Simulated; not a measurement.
TePd (CsCl type), relaxed with PBEsol (plane waves, PAW): a = b = c = 3.3923 Å, α = β = γ = 90.00°.

- ΔH_f (eV/atom): -0.14
- B₀ by P(V) fit (GPa): 121
- K_Hill (GPa): 122
- G_Hill (GPa): 21.4
- Θ_D (K): 184

Q: The same phase is relaxed and computed with r²SCAN in the same code. What are the cell and these values now?

A: a = b = c = 3.441 Å, α = β = γ = 90.00°.

* **ΔH_f (eV/atom)**: -0.05
* **B₀ by P(V) fit (GPa)**: 105
* **K_Hill (GPa)**: 105
* **G_Hill (GPa)**: 16.5
* **Θ_D (K)**: 163

Constructed cells (a structure type filled with these elements, in neither database checked): TePd, CsCl type. All cells were relaxed under the symmetry of their starts (and spin orders); stability against distortions was not tested throughout. Rows with no word on spin ran without spin polarisation. Scalar-relativistic: spin–orbit coupling is off unless named, which matters more the heavier the elements.

Potentials: the earlier of the program's two PAW sets. The files were generated under PBE; for other functionals the program regenerates the frozen cores, and for LDA and PBEsol the local potential too.

The program is a plane-wave DFT code.

Formation energies count from the lowest solids of the elements computed at the same level, not from gases.
